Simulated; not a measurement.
A run. Input:

Input:
```yaml
crystal:
  lattice:
    - [0.0, 3.00552, 3.00552]
    - [3.00552, 0.0, 3.00552]
    - [3.00552, 3.00552, 0.0]
  atoms:
    - { symbol: Ag, position: [0.0, 0.0, 0.0] }
    - { symbol: Ag, position: [0.25, 0.25, 0.25] }
kpoints:
  mp_grid: { grid: [10, 10, 10] }
basis: { xc_grid: 2 }
hamiltonian:
  xc: pbe
  pseudopotentials: { kind: paw }
scf:
  occupations: { method: gaussian, width: 0.1 }
relax:
  f_tol: 0.02
  max_steps: 150
  cell: {}
output: { eigenvalues: true }
```

Output (shortened):

```
Pseudopotential: Ag, paw, valence charge 19
Functional definition: PBE
Crystal: 2 atoms, lattice volume = 54.299 Å³
Basis set: ecut = 420 eV, 1067 PW (Γ), exchange–correlation on 60×60×60 points (8 copies of the dense FFT grid, shifted against one another)
Bands: 23, of which v1, the nominal top of the filled ones, is band 19 counted from 1 (18 counted from 0)
Symmetry: 48 space group operations
Space group: Fd-3m (ITA 227), of the structure as read, at distance tolerance 3.8e-5 Å
k-points: 47 of 1000
SCF iter   1: F=—  HF=-15179.475256 eV  |F-HF|=—  |Δ(HF+E_count)|=         —  Δρ=1.29e-3  dr2=8.08e-4  ethr=1.77e-3  ⟨swp⟩=5.6  Hψ=4098  notcnv=0
preconditioner: auto → none
SCF iter   2: F=—  HF=-15179.476668 eV  |F-HF|=—  |Δ(HF+E_count)|=   1.41e-3  Δρ=3.81e-4  dr2=4.97e-5  ethr=2.13e-6  ⟨swp⟩=3.3  Hψ=2607  notcnv=0
SCF iter   3: F=—  HF=-15179.476723 eV  |F-HF|=—  |Δ(HF+E_count)|=   5.50e-5  Δρ=1.48e-4  dr2=4.05e-6  ethr=1.31e-7  ⟨swp⟩=2.0  Hψ=1556  notcnv=0
iter 4 did not close the SCF: its close was put off for the readings that it lacked (scf_convergence_deferred on its scf_iter line)
SCF iter   4: F=-15179.476742 eV  HF=-15179.476741 eV  |F-HF|=6.63e-7  |Δ(HF+E_count)|=   1.75e-5  Δρ=1.83e-5  dr2=8.67e-8  ethr=1.07e-8  ⟨swp⟩=2.9  Hψ=1988  notcnv=0
iter 5 did not close the SCF: its close was put off for the readings that it lacked (scf_convergence_deferred on its scf_iter line)
SCF iter   5: F=-15179.476742 eV  HF=-15179.476742 eV  |F-HF|=1.28e-8  |Δ(HF+E_count)|=   7.22e-7  Δρ=3.74e-6  dr2=8.72e-9  ethr=2.28e-10  ⟨swp⟩=2.0  Hψ=1610  notcnv=0
SCF iter   6: F=-15179.476742 eV  HF=-15179.476742 eV  |F-HF|=1.35e-10  |Δ(HF+E_count)|=   1.78e-8  Δρ=7.23e-7  dr2=2.70e-10  ethr=2.29e-11  ⟨swp⟩=1.7  Hψ=2943  notcnv=0
SCF 1 converged in 6 iterations: F = -15179.476742 eV  dr2 = 2.70e-10
relax step   1: F+E_penalty+E_count = -15179.47674161 eV  Δ(F+E_penalty+E_count) = +0.000e0 eV  max|allowed force component| = 1.446e-19 eV/Å  Δτ_max = 0.0000 Å  P = +4.041 GPa  Ω = 54.299 Å³  (6 SCF iters, dr2 threshold 1.00e-7 eV, accepted)
Crystal: 2 atoms, lattice volume = 59.192 Å³
Basis set: ecut = 420 eV, 1139 PW (Γ), exchange–correlation on 60×60×60 points (8 copies of the dense FFT grid, shifted against one another)
iter 1 solved again at ethr=4.17e-5 eV; its pass at ethr=3.10e-3 eV (dr2=1.59e-2 eV) is discarded
SCF iter   1: F=—  HF=-15179.543263 eV  |F-HF|=—  |Δ(HF+E_count)|=         —  Δρ=4.70e-3  dr2=1.74e-2  ethr=4.17e-5  ⟨swp⟩=1.0  Hψ=5358  notcnv=0
preconditioner: auto → none
SCF iter   2: F=—  HF=-15179.539718 eV  |F-HF|=—  |Δ(HF+E_count)|=   3.54e-3  Δρ=3.32e-3  dr2=4.04e-3  ethr=4.17e-5  ⟨swp⟩=2.8  Hψ=1944  notcnv=0
SCF iter   3: F=—  HF=-15179.538552 eV  |F-HF|=—  |Δ(HF+E_count)|=   1.17e-3  Δρ=7.94e-4  dr2=2.16e-4  ethr=1.06e-5  ⟨swp⟩=2.1  Hψ=1641  notcnv=0
SCF iter   4: F=—  HF=-15179.538519 eV  |F-HF|=—  |Δ(HF+E_count)|=   3.32e-5  Δρ=1.04e-4  dr2=2.75e-6  ethr=5.69e-7  ⟨swp⟩=2.7  Hψ=1983  notcnv=0
SCF iter   5: F=—  HF=-15179.538519 eV  |F-HF|=—  |Δ(HF+E_count)|=   6.35e-9  Δρ=1.54e-5  dr2=8.43e-8  ethr=5.26e-10  ⟨swp⟩=6.3  Hψ=4583  notcnv=0
SCF iter   6: F=-15179.538519 eV  HF=-15179.538519 eV  |F-HF|=5.46e-11  |Δ(HF+E_count)|=   1.93e-8  Δρ=7.82e-7  dr2=1.93e-10  ethr=2.22e-10  ⟨swp⟩=1.1  Hψ=3294  notcnv=0
SCF 2 converged in 6 iterations: F = -15179.538519 eV  dr2 = 1.93e-10
relax step   2: F+E_penalty+E_count = -15179.53851861 eV  Δ(F+E_penalty+E_count) = -6.178e-2 eV  max|allowed force component| = 3.874e-17 eV/Å  Δτ_max = 0.0000 Å  P = +0.443 GPa  Ω = 59.192 Å³  energy of the carried Pulay correction = -1.437e-3 eV  (6 SCF …
Crystal: 2 atoms, lattice volume = 59.856 Å³
Basis set: ecut = 420 eV, 1211 PW (Γ), exchange–correlation on 60×60×60 points (8 copies of the dense FFT grid, shifted against one another)
iter 1 solved again at ethr=6.35e-7 eV; its pass at ethr=3.10e-3 eV (dr2=2.41e-4 eV) is discarded
SCF iter   1: F=—  HF=-15179.539519 eV  |F-HF|=—  |Δ(HF+E_count)|=         —  Δρ=6.11e-4  dr2=2.94e-4  ethr=6.35e-7  ⟨swp⟩=2.0  Hψ=5236  notcnv=0
preconditioner: auto → none
SCF iter   2: F=—  HF=-15179.539463 eV  |F-HF|=—  |Δ(HF+E_count)|=   5.55e-5  Δρ=4.29e-4  dr2=6.95e-5  ethr=6.35e-7  ⟨swp⟩=2.9  Hψ=1891  notcnv=0
SCF iter   3: F=—  HF=-15179.539444 eV  |F-HF|=—  |Δ(HF+E_count)|=   1.98e-5  Δρ=9.89e-5  dr2=3.38e-6  ethr=1.83e-7  ⟨swp⟩=2.0  Hψ=1600  notcnv=0
SCF iter   4: F=-15179.539443 eV  HF=-15179.539443 eV  |F-HF|=6.49e-9  |Δ(HF+E_count)|=   4.46e-7  Δρ=1.25e-5  dr2=3.89e-8  ethr=5.26e-10  ⟨swp⟩=2.8  Hψ=4246  notcnv=0
SCF 3 converged in 4 iterations: F = -15179.539443 eV  dr2 = 3.89e-8
relax step   3: F+E_penalty+E_count = -15179.53944311 eV  Δ(F+E_penalty+E_count) = -9.245e-4 eV  max|allowed force component| = 4.568e-17 eV/Å  Δτ_max = 0.0000 Å  P = +0.094 GPa  Ω = 59.856 Å³  energy of the carried Pulay correction = -1.617e-3 eV  (4 SCF …
Crystal: 2 atoms, lattice volume = 60.039 Å³
iter 1 solved again at ethr=1.37e-8 eV; its pass at ethr=3.10e-3 eV (dr2=5.21e-6 eV) is discarded
SCF iter   1: F=—  HF=-15179.539455 eV  |F-HF|=—  |Δ(HF+E_count)|=         —  Δρ=1.66e-4  dr2=2.17e-5  ethr=1.37e-8  ⟨swp⟩=2.3  Hψ=5133  notcnv=0
preconditioner: auto → none
SCF iter   2: F=—  HF=-15179.539451 eV  |F-HF|=—  |Δ(HF+E_count)|=   3.89e-6  Δρ=1.19e-4  dr2=5.21e-6  ethr=1.37e-8  ⟨swp⟩=2.0  Hψ=1973  notcnv=0
SCF iter   3: F=—  HF=-15179.539450 eV  |F-HF|=—  |Δ(HF+E_count)|=   1.51e-6  Δρ=3.04e-5  dr2=3.05e-7  ethr=6.81e-9  ⟨swp⟩=2.0  Hψ=1862  notcnv=0
SCF iter   4: F=-15179.539450 eV  HF=-15179.539450 eV  |F-HF|=1.84e-9  |Δ(HF+E_count)|=   7.81e-9  Δρ=3.01e-6  dr2=2.39e-9  ethr=2.91e-11  ⟨swp⟩=2.8  Hψ=4250  notcnv=0
SCF 4 converged in 4 iterations: F = -15179.539450 eV  dr2 = 2.39e-9
relax step   4: F+E_penalty+E_count = -15179.53944969 eV  Δ(F+E_penalty+E_count) = -6.574e-6 eV  max|allowed force component| = 2.082e-17 eV/Å  Δτ_max = 0.0000 Å  P = +0.003 GPa  Ω = 60.039 Å³  energy of the carried Pulay correction = -1.666e-3 eV  (4 SCF …
Crystal: 2 atoms, lattice volume = 60.039 Å³
iter 1 solved again at ethr=3.44e-8 eV; its pass at ethr=3.10e-3 eV (dr2=1.31e-5 eV) is discarded
SCF iter   1: F=—  HF=-15179.540054 eV  |F-HF|=—  |Δ(HF+E_count)|=         —  Δρ=2.63e-4  dr2=5.00e-6  ethr=3.44e-8  ⟨swp⟩=3.1  Hψ=7053  notcnv=0
preconditioner: auto → none
SCF iter   2: F=—  HF=-15179.540488 eV  |F-HF|=—  |Δ(HF+E_count)|=   4.35e-4  Δρ=1.22e-4  dr2=1.19e-6  ethr=1.32e-8  ⟨swp⟩=3.0  Hψ=1998  notcnv=0
SCF iter   3: F=—  HF=-15179.540608 eV  |F-HF|=—  |Δ(HF+E_count)|=   1.19e-4  Δρ=4.72e-5  dr2=4.60e-7  ethr=3.12e-9  ⟨swp⟩=2.0  Hψ=1597  notcnv=0
SCF iter   4: F=—  HF=-15179.540621 eV  |F-HF|=—  |Δ(HF+E_count)|=   1.34e-5  Δρ=9.74e-6  dr2=9.19e-9  ethr=1.21e-9  ⟨swp⟩=3.0  Hψ=1973  notcnv=0
SCF iter   5: F=—  HF=-15179.540622 eV  |F-HF|=—  |Δ(HF+E_count)|=   8.60e-7  Δρ=9.67e-7  dr2=3.55e-10  ethr=2.42e-11  ⟨swp⟩=2.1  Hψ=1639  notcnv=0
SCF iter   6: F=-15179.540622 eV  HF=-15179.540622 eV  |F-HF|=2.55e-11  |Δ(HF+E_count)|=   5.36e-9  Δρ=6.77e-8  dr2=1.75e-12  ethr=1.00e-12  ⟨swp⟩=4.0  Hψ=5125  notcnv=0
SCF 5 converged in 6 iterations: F = -15179.540622 eV  dr2 = 1.75e-12
relax step   5: F+E_penalty+E_count = -15179.54062184 eV  Δ(F+E_penalty+E_count) = -1.172e-3 eV  max|allowed force component| = 1.850e-17 eV/Å  Δτ_max = 0.0000 Å  P = -0.025 GPa  Ω = 60.039 Å³  stress off target by 2.49e-2 GPa  SCF on the basis re-selected at …
basis re-selected at this cell: Δ(F+E_penalty+E_count) = -1.172e-3 eV, ΔP = -0.028 GPa vs the last step
the relaxation is at rest under the 48 symmetry operations that the run kept from its start: a minimum is not shown …
SCF converged after 6 iterations
Free energy (F): -15179.540622 eV
Harris-Foulkes:  -15179.540622 eV  (|F-HF|=2.55e-11)
Internal energy: -15179.537849 eV  (E = F + TS)
E sigma→0 (E₀):  -15179.539236 eV
Entropy (-TS):   -0.002773 eV (-1.386 meV/atom)
Fermi energy:    7.660642 eV
--- Per-component energies (eV) ---
  E_band       = -807.445330
  E_kinetic    = 1055.290649
  E_local      = -6705.021798  (includes V_loc(G=0)·N_el)
  E_nonlocal   = 161.817707
  E_hartree    = 2987.222982
  E_xc         = -367.231057
  E_vxc        = -466.156938  (∫ρ·V_xc dr)
  E_paw        = -7806.636842  (= ΣΔE_a)
  E_vpaw       = -827.821520  (= ΣTr[D̂ρ^β])
  E_aug_tail   = 0.000633  (compensation charges beyond the density's cutoff)
  E_ewald      = -4504.980123
  E_smearing   = -0.002773  (= −TS)
  E_closure    =  0.000000  (closes the sum)
  Σ components = -15179.540622   (vs F -15179.540622, Δ=0.00e0)
  [band-id]    e_kinetic+e_local+e_nonlocal+2·e_hartree+e_vxc+e_vpaw+e_augmentation_tail = -807.445302   (vs E_band -807.445330, Δ=2.78e-5)
--- Forces (eV/Å), atoms counted from 1 ---
  atom   1  Ag     0.00000000     0.00000000     0.00000000
  atom   2  Ag     0.00000000     0.00000000     0.00000000
  max |Σ_I F_I| component: 1.39e-17 eV/Å
--- Stress (GPa, compression-positive) ---
       -0.024899       0.000000       0.000000
        0.000000      -0.024899       0.000000
        0.000000       0.000000      -0.024899
  P = ⅓ Tr σ = -0.0249 GPa (-0.249 kbar)
--- Band table (eV; the first three rows and the last of 47) ---
  k-point 0: bands = ["-83.5797", "-83.5479", "-47.1106", "-47.1106", "-47.1106", "-47.0061", "-47.0061", "-47.0061", "3.0719", "3.2648", "3.2648", "3.2648", "3.2666", "3.2666", "4.5163", "4.5163", "4.5163", "5.0653", "5.0653", "16.1786", "16.1786", "16.1786", "16.9042"]
  k-point 1: bands = ["-83.5791", "-83.5485", "-47.1115", "-47.1115", "-47.1098", "-47.0069", "-47.0052", "-47.0052", "3.1731", "3.1763", "3.1763", "3.2721", "3.3771", "3.3771", "4.5052", "4.5052", "4.5146", "5.0703", "5.0703", "14.3286", "15.5983", "15.5983", "16.8148"]
  k-point 2: bands = ["-83.5775", "-83.5501", "-47.1137", "-47.1137", "-47.1078", "-47.0091", "-47.0030", "-47.0030", "3.1296", "3.1296", "3.2479", "3.4708", "3.4718", "3.4718", "4.4939", "4.4939", "4.5748", "5.0761", "5.0761", "12.1885", "14.8842", "14.8842", "16.5685"]
  k-point 46: bands = ["-83.5638", "-83.5638", "-47.1279", "-47.1279", "-47.0586", "-47.0586", "-46.9890", "-46.9890", "2.9798", "2.9798", "3.5116", "3.5116", "3.9908", "3.9908", "4.1990", "4.1990", "5.2453", "5.2453", "8.1090", "8.1090", "10.1645", "10.1645", "17.1896"]
--- Relaxed structure (4 steps of the walk, 4 accepted, 1 SCFs on fresh bases) ---
  F+E_penalty+E_count = -15179.54062184 eV   max|allowed force component| = 1.850e-17 eV/Å   (the final SCF, on the basis selected at the relaxed cell)
  cell:  # Å, volume = 60.0386 Å³
    - [0.0, 3.1078984560686695, 3.1078984560686695]
    - [3.1078984560686695, 0.0, 3.1078984560686695]
    - [3.1078984560686695, 3.1078984560686695, 0.0]
  atoms:
    - { symbol: Ag, position: [0.0, 0.0, 0.0] }
    - { symbol: Ag, position: [0.25, 0.25, 0.25] }
```

Cost: around 15 core-seconds (rough) on shared cores.

The start of the workflow was typed in or built on a structure type; neither database checked (COD, Materials Project) lists it. It is not the phase usual at ambient conditions (space group No. 225). The PBE relaxation kept the symmetry of its start; whether a distortion lowers the energy is not shown. No spin polarisation was allowed. Spin–orbit coupling is left out wherever it is not named.

Potentials: the later of the program's two PAW sets.

The program is a plane-wave DFT code.
